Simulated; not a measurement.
CdS (zinc blende, F-43m) at seven volumes, DFT-r²SCAN with PAW potentials, scaled uniformly. One row is withheld.

```json
[
 {"V (Å³/atom)": "23.099", "P (GPa)": "?", "gap on the k-mesh (eV)": "?"},
 {"V (Å³/atom)": "23.861", "P (GPa)": "4.30", "gap on the k-mesh (eV)": "1.68"},
 {"V (Å³/atom)": "24.622", "P (GPa)": "1.97", "gap on the k-mesh (eV)": "1.61"},
 {"V (Å³/atom)": "25.384", "P (GPa)": "0.00", "gap on the k-mesh (eV)": "1.54"},
 {"V (Å³/atom)": "26.145", "P (GPa)": "-1.67", "gap on the k-mesh (eV)": "1.47"},
 {"V (Å³/atom)": "26.907", "P (GPa)": "-3.10", "gap on the k-mesh (eV)": "1.41"},
 {"V (Å³/atom)": "27.668", "P (GPa)": "-4.30", "gap on the k-mesh (eV)": "1.34"}
]
```

Question: Fit the shown pressures and predict the withheld one.

Answer: P = (3/2)B₀(x^(7/2) − x^(5/2))[1 + (3/4)(B′ − 4)(x − 1)] with x = (V₀/V)^(2/3). Least squares on the six rows gives V₀ = 25.384 Å³/atom, B₀ = 60.5 GPa, B′ = 4.48. At V = 23.099, x = 1.0649 and P = 7.05 GPa. The run itself gave 7.05 GPa.

Question: Do the same for the gap.

Answer: A parabola in y = ln(V/V₀), fitted to the six gaps, has the value 1.54 eV and a slope of about -2.3 eV at y = 0, with a small negative curvature; at y = -0.0943 it gives 1.75 eV. The run gave 1.75 eV.

The cell was relaxed with r²SCAN under the symmetry of its start. Scalar-relativistic: spin–orbit coupling is off unless named, which matters more the heavier the elements.

Potentials: the later of the program's two PAW sets.
